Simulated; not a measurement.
# PbS, first-principles data

PbS:
```
CELL_PARAMETERS angstrom
      2.11221     1.21949     3.44954
     -2.11221     1.21949     3.44954
      0.00000    -2.43898     3.44954
ATOMIC_POSITIONS crystal
  Pb 0.24966 0.24966 0.24966
  S  0.75034 0.75034 0.75034
```

Space group R3m (No. 160), nearly rock salt; conventional cell a = 4.224 Å, b = 4.224 Å, c = 10.349 Å, α = 90.00°, β = 90.00°, γ = 120.00°.

Method: r²SCAN (plane waves, PAW). Geometry: relaxed at this level of theory. Other levels are named where they apply.

Cell and energy:

| Item | Value |
|---|---|
| Volume per atom | 26.66 Å³ |
| Density | 7.45 g/cm³ |
| Formation energy from the elements (no fitted shifts) | -64 kJ/mol of atoms |

Electronic structure:

| Property | Result |
|---|---|
| Band gap | 0.69 eV (smallest direct gap 0.69 eV) |
| Valence-band maximum | at T (equivalent to L in rock salt, where the gap is direct) |
| Conduction-band minimum | at L (3 equivalent valleys here; with T, 4 in rock salt) |
| Electron effective mass | 0.17, 0.17, 0.18 mₑ (principal values) |
| Hole effective mass | 0.13, 0.13, 0.23 mₑ (principal values) |

Mechanics:

| Property | Value |
|---|---|
| Elastic constants (relaxed ions, GPa) | C11 = 98.6, C12 = 30.9, C13 = 44.1, C14 = -18.7, C33 = 85.3, C44 = 47.1 |
| Mechanical stability | stable (all eigenvalues of C positive) |
| Hill bulk and shear moduli | 57.9 and 32.2 GPa |
| Young's modulus | 81.6 GPa |
| Poisson's ratio | 0.27 |
| Debye temperature from the elastic constants | 231 K |

The cell lies within 0.08 Å of space group Fm-3m (rock salt), so the lower symmetry may be a remainder of the relaxation. Symmetry was held in the r²SCAN relaxation. The references are the lowest solids computed at this level, not always the standard phases. Scalar-relativistic: spin–orbit coupling is off unless named, which matters more the heavier the elements.

Potentials: the later of the program's two PAW sets.
